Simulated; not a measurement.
**How far is this Hf3Br from the hull?**

Theory: DFT PBE, scalar-relativistic, plane waves, PAW. Settings: cutoff 420 eV, Γ-centred meshes spaced at most about 0.3 Å⁻¹, and about 0.25 Å⁻¹ or finer for metals (2π included), Gaussian smearing. No spin polarisation.

Formation energies are uncorrected and refer to the elements' standard structures at the same level. The references include crystalline Br.

All energies are static (0 K, no zero-point motion). No dispersion correction is applied, so the spacing and binding between layers, chains or molecules are poorly described (HfBr4 Pa-3). Spin–orbit coupling, which can matter for Hf, is left out. In Hf3Br P-6m2 an odd number of electrons in the primitive cell allows no gap without spin; a larger cell or a magnetic state could open one. A magnetic state wasn't ruled out in cells without spin, among them Hf3Br P-6m2. The reference form of Br is held partly by dispersion forces, which this level lacks.

The competitors are the elements and 2 reference phases of this chemical system (from databases or known types: HfBr3, HfBr4), relaxed at the same level; other known phases may be missing.

The candidate was reached from: Co3Ir type (P-6m2).

Space group P-6m2 (No. 187). a = 3.287 Å, b = 3.287 Å, c = 9.368 Å, α = 90.00°, β = 90.00°, γ = 120.00°
```csv
atom,site,symmetry,x,y,z
Hf,1a,-6m2,0.0000,0.0000,0.0000
Hf,2i,3m.,0.6667,0.3333,0.7388
Br,1b,-6m2,0.0000,0.0000,0.5000
```

Problem. Into what would it decompose?

Solution. Its formation energy is -0.155 eV/atom. The lowest competing mixture at this composition is this:

```
phase     space group             source  share of atoms  ΔE_f (eV/atom)
   Hf               -            element          0.6875         -0.0012
HfBr4  Pa-3 (No. 205)  Materials Project          0.3125          -1.379
```

The lowest database cell of Hf (-0.0012) lies slightly below the reference, hence the non-zero entry.

The mixture lies at -0.432 eV/atom, and the candidate lies 0.28 eV/atom above it. The candidate matches no cell in the subsets of the Crystallography Open Database and the Materials Project at hand. The margin is far too high for a likely synthesis.
